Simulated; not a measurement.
CeHg:
```
CELL_PARAMETERS angstrom
      3.84386     0.00000     0.00000
      0.00000     3.84386     0.00000
      0.00000     0.00000     3.84386
ATOMIC_POSITIONS crystal
  Ce 0.00000 0.00000 0.00000
  Hg 0.50000 0.50000 0.50000
```
The run started spin-polarised and ended ferromagnetic.

Relaxed with r²SCAN. Special points in fractions of this cell's reciprocal vectors: Γ (0.000, 0.000, 0.000); X (0.000, 0.500, 0.000); M (0.500, 0.500, 0.000); R (0.500, 0.500, 0.500).

Problem. List the band energies nearest the Fermi level at these points for the unnamed program at the r²SCAN level (PAW).

Solution. In eV from the Fermi level; about four levels below and three above (degenerate sets whole), none deeper than 8.9 eV; points with the same levels are listed once.

```json
[
 {"k": "Γ ↑", "below": "-7.50 -0.48 -0.17 -0.17", "above": "0.34 0.34 0.34"},
 {"k": "X ↑", "below": "-4.78 -3.05 -0.44 -0.32", "above": "0.29 0.56 0.56"},
 {"k": "M ↑", "below": "-5.00 -0.63 -0.03 -0.03", "above": "0.30 0.30 0.47"},
 {"k": "R ↑", "below": "-2.98 -2.29 -2.29 -2.29", "above": "0.13 0.34 0.34 0.34"},
 {"k": "Γ ↓", "below": "-7.50 -7.50 -7.50 -7.32", "above": "0.50 0.50 1.23 1.23 1.23"},
 {"k": "X ↓", "below": "-7.48 -7.46 -4.72 -2.62", "above": "0.41 1.24 1.27 1.27"},
 {"k": "M ↓", "below": "-7.71 -7.71 -7.15 -4.91", "above": "0.15 0.15 1.16"},
 {"k": "R ↓", "below": "-2.75 -2.03 -2.03 -2.03", "above": "1.39 1.39 1.39"}
]
```

Space group Pm-3m (CsCl type). The first step of the workflow began from a Materials Project structure, measured or hypothetical; the Crystallography Open Database files this formula in space group No. 221, but the cells were not matched. Whether it is the stable phase at ambient conditions was not checked. The r²SCAN relaxation kept the symmetry of its start; its stability against distortions is not shown here. Spin order of the final state: ferromagnetic, the only order run, not a proven ground state. The cell computed holds one magnetic atom, so no antiferromagnetic order was within reach. Caveat: open 4f shells can settle in a state that is not the lowest. Other orbital occupations within this spin state were not tried. No Hubbard U is applied. Scalar-relativistic: spin–orbit coupling is off unless named, which matters more the heavier the elements.

Potentials: the later of the program's two PAW sets.
